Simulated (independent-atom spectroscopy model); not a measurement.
## Electron backscattering and penetration of GdHSe

Material: GdHSe, density 7.622 g/cm³ (from a DFT-relaxed cell). Monte Carlo simulation with 6000 electron tracks, free-atom Dirac elastic cross sections and the Joy-Luo stopping power; no straggling, secondaries or channelling.

Beam tilt 45° from the normal.

| beam (keV) | backscatter coefficient | mean exit energy / beam energy | depth holding 99 % of tracks (nm) | median deposition depth (nm) | radius holding 90 % of exits (nm) |
| --- | --- | --- | --- | --- | --- |
| 10 | 0.51 | 0.77 | 400 | 110 | 220 |
| 25 | 0.52 | 0.79 | 1700 | 480 | 950 |
| 50 | 0.52 | 0.79 | 5200 | 1500 | 3000 |

Run: 2.1 s of CPU time on 1 thread of Intel(R) Xeon(R) Processor @ 2.60GHz (shared host), peak memory 0.87 GiB.
